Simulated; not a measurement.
Problem. PbS (zinc blende, F-43m) is relaxed with plane-wave PAW PBEsol. What lattice parameters of the conventional cell result?

Solution. a = 6.543 Å.

Problem. Is it a metal or does it have a gap at this level?

Solution. A gap of 0.63 eV, indirect.

The start of the workflow was typed in or built on a structure type; neither database checked (COD, Materials Project) lists it. It is not the phase usual at ambient conditions (space group No. 225). Symmetry was held in the PBEsol relaxation. At this level the phase is mechanically unstable. Scalar-relativistic: spin–orbit coupling is off unless named, which matters more the heavier the elements.

Potentials: the earlier of the program's two PAW sets. The files were generated under PBE; for other functionals the program regenerates the frozen cores, and for LDA and PBEsol the local potential too.
